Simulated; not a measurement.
La2CuO4:
```xyz
7
Lattice="-2.0083 2.0083 6.3425 2.0083 -2.0083 6.3425 2.0083 2.0083 -6.3425" Properties=species:S:1:pos:R:3 pbc="T T T"
La     0.0000     0.0000     8.2349
La     0.0000     0.0000     4.4501
Cu     0.0000     0.0000     0.0000
O      2.0083     0.0000     0.0000
O      0.0000     2.0083     0.0000
O      0.0000     2.0083     3.1712
O      2.0083     0.0000     3.1712
```

Relaxed with PBE in a plane-wave PAW code. Indices refer to the conventional cell of I4/mmm, a = 4.017 Å, b = 4.017 Å, c = 12.685 Å, α = 90.00°, β = 90.00°, γ = 90.00°.

### Question
Simulate the powder diffraction pattern (Ag Kα, λ = 0.560885 Å; lines above 1 %) up to 2θ = 30°.

### Answer
Simulated powder pattern, Ag Kα, λ = 0.560885 Å (kinematic, ideal powder, no thermal factors, no anomalous dispersion; the 30 strongest lines at most, above 1 %, up to 2θ = 30°):

```tsv
2θ (°)	d (Å)	I/Imax (%)	hkl
8.40	3.829	15	(101)
10.15	3.171	1.9	(004)
11.05	2.912	100	(103)
11.33	2.840	32	(110)
15.03	2.145	2.5	(105)
15.23	2.116	19	(114)
15.25	2.114	8.2	(006)
16.05	2.008	28	(200)
18.14	1.779	4.1	(211)
19.03	1.697	2.0	(204)
19.04	1.696	17	(116)
19.53	1.653	43	(213)
19.55	1.652	7.4	(107)
20.37	1.586	2.1	(008)
22.06	1.466	1.6	(215)
22.21	1.456	11	(206)
22.78	1.420	9.7	(220)
23.37	1.384	1.4	(118)
24.35	1.330	4.8	(109)
24.99	1.296	1.1	(224)
25.38	1.276	9.6	(303)
25.40	1.276	7.0	(217)
25.51	1.270	7.6	(310)
26.05	1.244	3.6	(208)
27.52	1.179	6.0	(314)
27.52	1.179	5.6	(226)
28.02	1.158	2.9	(1 1 10)
29.30	1.109	5.3	(219)
29.31	1.108	3.2	(1 0 11)
29.85	1.089	8.5	(316)
```

The workflow started from a Materials Project entry (that database holds measured and hypothetical structures alike); the Crystallography Open Database copy checked does not list it. COD files the formula under space group No. 64, 69. Its standing as an ambient phase is unchecked. The PBE relaxation kept the symmetry of its start; its stability against distortions is not shown here. The run is not spin-polarised. No Hubbard U is applied. Spin–orbit coupling is left out wherever it is not named.

Potentials: the later of the program's two PAW sets.
